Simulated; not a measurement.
LiTaO$_{3}$ in space group P4mm (No. 99; Ta on 1b, Li on 1a, O on 1b, O on 2c), PBEsol (plane waves, PAW). The conduction-band minimum lies at Γ, with 1 equivalent valley. Second derivatives d²E/dk² of the lowest band at one valley (eV·Å²), along Cartesian directions:

```json
[
 {"direction": "[100]", "d²E/dk²": "24.64"},
 {"direction": "[010]", "d²E/dk²": "24.64"},
 {"direction": "[001]", "d²E/dk²": "0.5600"},
 {"direction": "[110]", "d²E/dk²": "24.64"},
 {"direction": "[101]", "d²E/dk²": "12.60"},
 {"direction": "[011]", "d²E/dk²": "12.60"}
]
```

### Question
Find the principal effective masses, the density-of-states mass and the conductivity mass.

### Answer
Off-diagonal terms follow from H_xy = H[110] − (H_xx + H_yy)/2, and m*/mₑ = 7.620 eV·Å² over each eigenvalue: 0.31, 0.31, 14. One valley's DOS mass (m₁m₂m₃)^(1/3) = 1.1, conductivity mass 3/(Σ 1/mᵢ) = 0.46 mₑ.

### Question
What effective density of states Nc follows at 300 K for parabolic valleys?

### Answer
Nc = 2.509e19 × 1 × (1.1)^(3/2) ≈ 2.9e19 cm⁻³.

### Question
With the computed static dielectric constant 31.0 (mean of the diagonal), estimate a hydrogenic donor's binding energy and radius.

### Answer
E = 13.606 eV × 0.46/31.0² ≈ 6.5 meV; a = 0.529 Å × ε/m* ≈ 36 Å. Semilocal masses tend to be too small where the gap is.

The start of the workflow was typed in or built on a structure type; neither database checked (COD, Materials Project) lists it. It is not the phase usual at ambient conditions (space group No. 161). The cell was relaxed with PBEsol under the symmetry of its start; of distortions, only those at the zone centre were tested. The run is not spin-polarised. Scalar-relativistic: spin–orbit coupling is off unless named, which matters more the heavier the elements.

Potentials: the earlier of the program's two PAW sets. The files were generated under PBE; for other functionals the program regenerates the frozen cores, and for LDA and PBEsol the local potential too.
